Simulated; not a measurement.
With PBE (plane waves, PAW), FeBiO3 in the orthorhombic phase (Ima2; Bi on 4b, Fe on 4a, O on 8c, O on 4b) relaxes to a = 7.574 Å, b = 5.808 Å, c = 5.995 Å. Against the elements it lies at -114 kJ/mol of atoms, with no fitted shifts.

It is gapped at this level: 1.05 eV (indirect). The hole mass is 1.3, 1.8, 2.1 mₑ (principal values). The magnetic state found is antiferromagnetic.

The start of the workflow was typed in or built on a structure type; neither database checked (COD, Materials Project) lists it. It is not the phase usual at ambient conditions (space group No. 161). The cell was relaxed with PBE under the symmetry of its start, as lowered by the spin order; its stability against distortions is not shown here. Spin order of the final state: antiferromagnetic, chosen from 3 collinear starts compared on coarse meshes (ties went to the first, and starts can fall back to one state), not a proven ground state. No Hubbard U is applied. The references are the lowest solids computed at this level, not always the standard phases (solids in place of the gases). Spin–orbit coupling is left out wherever it is not named.

Potentials: the earlier of the program's two PAW sets.
